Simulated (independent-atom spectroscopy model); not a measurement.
## X-ray reflectivity of Si / InP

Simulated: specular X-ray reflectivity by Parratt recursion with Névot-Croce roughness and Henke factors; no beam divergence or background; θ is the grazing angle of incidence, not 2θ. Photon energy 8047.8 eV; layers from the top.

```
layer  density (g/cm³)  thickness (nm)  roughness of its top (nm)
   Si             2.29            13.8                       0.77
  InP             4.81       substrate                       0.25
```

| θ (°) | log₁₀ R |
| --- | --- |
| 0.1 | -0.01 |
| 0.15 | -0.02 |
| 0.2 | -0.04 |
| 0.25 | -0.12 |
| 0.3 | -0.84 |
| 0.35 | -1.18 |
| 0.4 | -1.43 |
| 0.45 | -1.91 |
| 0.5 | -2.81 |
| 0.55 | -3.73 |
| 0.6 | -2.78 |
| 0.65 | -2.62 |
| 0.7 | -2.74 |
| 0.75 | -3.10 |
| 0.8 | -3.87 |
| 0.85 | -4.61 |
| 0.9 | -3.71 |
| 0.95 | -3.48 |
| 1 | -3.53 |
| 1.05 | -3.79 |
| 1.1 | -4.34 |
| 1.15 | -4.99 |
| 1.2 | -4.46 |
| 1.25 | -4.18 |
| 1.3 | -4.16 |
| 1.35 | -4.32 |
| 1.4 | -4.68 |
| 1.45 | -5.10 |
| 1.5 | -5.00 |
| 1.55 | -4.77 |
| 1.6 | -4.70 |
| 1.65 | -4.79 |
| 1.7 | -5.01 |
| 1.75 | -5.27 |
| 1.8 | -5.34 |
| 1.85 | -5.23 |
| 1.9 | -5.17 |
| 1.95 | -5.21 |
| 2 | -5.34 |
| 2.05 | -5.50 |
| 2.1 | -5.60 |
| 2.15 | -5.59 |
| 2.2 | -5.57 |
| 2.25 | -5.59 |
| 2.3 | -5.66 |
| 2.35 | -5.77 |
| 2.4 | -5.85 |
| 2.45 | -5.89 |
| 2.5 | -5.90 |
| 2.55 | -5.92 |
| 2.6 | -5.97 |
| 2.65 | -6.04 |
| 2.7 | -6.11 |
| 2.75 | -6.16 |
| 2.8 | -6.19 |
| 2.85 | -6.23 |
| 2.9 | -6.27 |
| 2.95 | -6.32 |
| 3 | -6.38 |
| 3.05 | -6.42 |

The reflectivity stays below one half from 0.3° on. Away from its ends the grid shows 6 minima deeper than 0.02 in log₁₀ R, and log₁₀ R is -6.4 at 3.05°.
